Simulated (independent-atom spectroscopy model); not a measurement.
Simulated for a thin foil from relativistic binary-encounter-Bethe cross sections with tabulated yields, Coster-Kronig feeding and branching; no absorption or detector response. Only a fixed set of main lines is modelled (Kα, Kβ; from Sc Lℓ, Lη, Lα, Lβ1-4,6,15, Lγ1-3; from Gd Mα and Mβ, which are rough), and Siegbahn partners within 80 eV are merged at their weighted mean. Lines under 0.5 % are left out. Conditions: 200 keV beam, spectrum up to 40 keV.

Problem. Every element of the compound shows at least one peak. Which elements are present, and in what ratio?

```
energy (keV)  relative intensity
       0.183                18.8
       1.405                37.1
       1.449                12.7
       2.377                 3.7
       2.519                 1.1
       2.696               100.0
       2.834                36.3
       2.906                 8.5
       2.923                0.69
       3.001                 6.7
       3.144                 2.5
       3.364                 1.5
       6.151                 1.3
       6.944                30.4
       7.745                 2.5
       7.811                13.3
       7.939                 3.5
       8.189                 5.1
       9.088                 2.4
       9.412                 1.5
      20.074                12.9
      20.216                24.4
      22.715                 6.5
      23.172                 1.1
```

In this model the signal per atom, relative to the largest, is 0.254 for the peak at 0.183, 1.00 for the peak at 1.405, 0.898 for the peak at 2.696.

Solution. ErB₂Rh₃. Assignments: 0.183 B Kα1,2, 1.405 Er Mα1,2, 1.449 Er Mβ, 2.377 Rh Lℓ, 2.519 Rh Lη, 2.696 Rh Lα1,2, 2.834 Rh Lβ1, 2.906 Rh Lβ3,4, 2.923 Rh Lβ6, 3.001 Rh Lβ2,15, 3.144 Rh Lγ1, 3.364 Rh Lγ2,3, 6.151 Er Lℓ, 6.944 Er Lα1,2, 7.745 Er Lβ4, 7.811 Er Lβ1, 7.939 Er Lβ3, 8.189 Er Lβ2,15, 9.088 Er Lγ1, 9.412 Er Lγ2,3, 20.074 Rh Kα2, 20.216 Rh Kα1, 22.715 Rh Kβ1,3, 23.172 Rh Kβ2. Intensity over signal per atom gives B 18.8/0.254 ≈ 74, Er 37.1/1.00 ≈ 37, Rh 100.0/0.898 ≈ 110, in the ratio 2 : 1 : 3.
